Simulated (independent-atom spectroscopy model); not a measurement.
# X-ray reflectivity of La / MoSe₂ / GaP / GaAs

Simulated: specular X-ray reflectivity by Parratt recursion with Névot-Croce roughness and Henke factors; no beam divergence or background; θ is the grazing angle of incidence, not 2θ. Photon energy 8047.8 eV; layers from the top.

| layer | density (g/cm³) | thickness (nm) | roughness of its top (nm) |
| --- | --- | --- | --- |
| La | 5.66 | 7.68 | 0.5 |
| MoSe₂ | 5.99 | 3.19 | 0.55 |
| GaP | 3.95 | 13.3 | 0.72 |
| GaAs | 5.32 | substrate | 0.74 |

```
θ (°)  log₁₀ R
 0.09    -0.04
 0.13    -0.07
 0.17    -0.10
 0.21    -0.13
 0.25    -0.19
 0.29    -0.41
 0.33    -0.55
 0.37    -1.01
 0.41    -1.52
 0.45    -1.64
 0.49    -1.97
 0.53    -2.31
 0.57    -2.08
 0.61    -1.99
 0.65    -2.15
 0.69    -2.44
 0.73    -2.63
 0.77    -2.75
 0.81    -3.05
 0.85    -3.70
 0.89    -3.58
 0.93    -3.21
 0.97    -3.16
 1.01    -3.26
 1.05    -3.32
 1.09    -3.31
 1.13    -3.38
 1.17    -3.62
 1.21    -4.01
 1.25    -4.21
 1.29    -4.14
 1.33    -4.18
 1.37    -4.31
 1.41    -4.30
 1.45    -4.20
 1.49    -4.23
 1.53    -4.40
 1.57    -4.60
 1.61    -4.65
 1.65    -4.62
```

The reflectivity stays below one half from 0.29° on. Away from its ends the grid shows 5 minima deeper than 0.02 in log₁₀ R, and log₁₀ R is -4.6 at 1.65°.
